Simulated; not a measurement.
With PBE in a plane-wave PAW code, In2Au in the fluorite or antifluorite type structure (Fm-3m) relaxes to a = 6.691 Å. Au has 8 nearest neighbours from 2.90 Å (cubic). Against the elements it lies at -23 kJ/mol of atoms, with no fitted shifts.

Electronic character: metallic (no gap).

The first step of the workflow began from a Materials Project structure, measured or hypothetical; the Crystallography Open Database files this formula in space group No. 225, but the cells were not matched. Its standing as an ambient phase is unchecked. Symmetry was held in the PBE relaxation; whether a distortion lowers the energy is not shown. The references are the lowest solids computed at this level, not always the standard phases. Spin–orbit coupling is left out wherever it is not named.

Potentials: the later of the program's two PAW sets.
